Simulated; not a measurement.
Raman lines of transverse zone-centre modes from LDA (plane waves, PAW):

ω (cm⁻¹): 116 (vw), 227 (m), 259 (vw), 271 (vw), 348 (vw), 414 (vs), 782 (vw), 782 (w), 791 (vw), 1078 (w), 1081 (vw), 1190 (w)

Question: Which compound is it?
A. CaO, rock salt
B. WO3, P6/mmm (W on 3f, O on 6l, O on 3g)
C. SiC, 6H polytype
D. SiO2, P4_12_12 (Si on 4a, O on 8b)

Answer: D, SiO2, P4_12_12 (Si on 4a, O on 8b)

The cell was relaxed with LDA under the symmetry of its start; phonons on a q-mesh show no instability.

Potentials: the later of the program's two PAW sets.
